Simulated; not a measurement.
Input:

BaCu₂S₂:
Space group I4/mmm (No. 139); a = 3.888 Å, b = 3.888 Å, c = 12.641 Å, α = 90.00°, β = 90.00°, γ = 90.00°

| atom | site | symmetry | x | y | z |
|---|---|---|---|---|---|
| Ba | 2a | 4/mmm | 0.0000 | 0.0000 | 0.0000 |
| Cu | 4d | -4m2 | 0.0000 | 0.5000 | 0.2500 |
| S | 4e | 4mm | 0.0000 | 0.0000 | 0.3598 |
(The calculation used a cell of 5 atoms; values per cell refer to that cell.)

This is the r²SCAN-relaxed structure.

### Question
All from plane-wave PAW r²SCAN, unless another level is named. Estimate the Bader charges.

### Answer
Ba +1.42, Cu +0.45, S -1.16 e.

The first step of the workflow began from a Materials Project structure, measured or hypothetical; the Crystallography Open Database copy checked does not list it. COD files the formula under space group No. 33, 62, so this cell is another polymorph or a model. Whether it is the stable phase at ambient conditions was not checked. The r²SCAN relaxation kept the symmetry of its start; whether a distortion lowers the energy is not shown. No spin polarisation was allowed. Spin–orbit coupling is left out wherever it is not named.

Potentials: the later of the program's two PAW sets.
